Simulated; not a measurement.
The start is a generated cell, TiNi built in the AFLOW prototype AB_hP8_194_ad_f (B_i, as in TiAs). Cell shape, volume and atoms are optimised at zero target pressure with PBEsol (plane waves to 420 eV, PAW, scalar-relativistic). The first steps use a coarse 11×11×3 k-mesh.

Initial structure:
```
CELL_PARAMETERS angstrom
      3.32820     0.00000     0.00000
     -1.66410     2.88230     0.00000
      0.00000     0.00000    11.22810
ATOMIC_POSITIONS crystal
  Ti 0.33333 0.66667 0.12500
  Ti 0.66667 0.33333 0.62500
  Ti 0.66667 0.33333 0.87500
  Ti 0.33333 0.66667 0.37500
  Ni 0.00000 0.00000 0.00000
  Ni 0.00000 0.00000 0.50000
  Ni 0.33333 0.66667 0.75000
  Ni 0.66667 0.33333 0.25000
```
Spin-polarised start, with parallel moments on Ni.

| Item | Result |
|---|---|
| Largest initial force | 0.87 eV/Å, on Ti1, Ti2, Ti3, Ti4 (atoms numbered as listed) |
| Outcome | The space group stays P6₃/mmc (No. 194) (the run could not lower it), with 8 atoms in the primitive cell |
| Volume change | -0.7 %, from 13.46 to 13.37 Å³/atom |
| Shortest distances (start → end) | The closest pairs of elements (up to four, under 3.6 Å), start → end: Ni–Ti 2.38 → 2.53 Å; Ti–Ti 2.81 → 2.81 Å; Ni–Ni 3.33 → 2.81 Å |
| Band gap at the end | no gap (metallic) |
| Moments at the end | zero (the starting moments vanished) |
| Optimiser moves | 22 |

Relaxed structure:

```cif
data_Ni4Ti4
_chemical_formula_sum 'Ti4 Ni4'
_space_group_name_H-M_alt 'P63/mmc'
_space_group_IT_number 194
_space_group_name_Hall '-P 6c 2c'
_cell_length_a 2.80877
_cell_length_b 2.80877
_cell_length_c 15.65562
_cell_angle_alpha 90.000
_cell_angle_beta 90.000
_cell_angle_gamma 120.000
loop_
_atom_site_label
_atom_site_type_symbol
_atom_site_symmetry_multiplicity
_atom_site_Wyckoff_symbol
_atom_site_fract_x
_atom_site_fract_y
_atom_site_fract_z
_atom_site_occupancy
Ti1 Ti 4 f 0.33333 0.66667 0.12615 1
Ni1 Ni 2 a 0.00000 0.00000 0.00000 1
Ni2 Ni 2 d 0.66667 0.33333 0.25000 1
```

Final values are on a 19×19×3 k-mesh of the relaxed cell. No spin polarisation in the result: the starting moments vanished. A magnetic state may lie lower.

The run could not lower the symmetry of its start; a shaken copy of this end point relaxes with PBEsol to Pm-3m (No. 221), 0.24 eV/atom lower.

The relaxed structure here is a generated cell of TiNi: the first start was made by placing the elements on the sites of a structure type, and the end was not matched to a known phase here, so it may be hypothetical. Known forms of TiNi include space group No. 221.
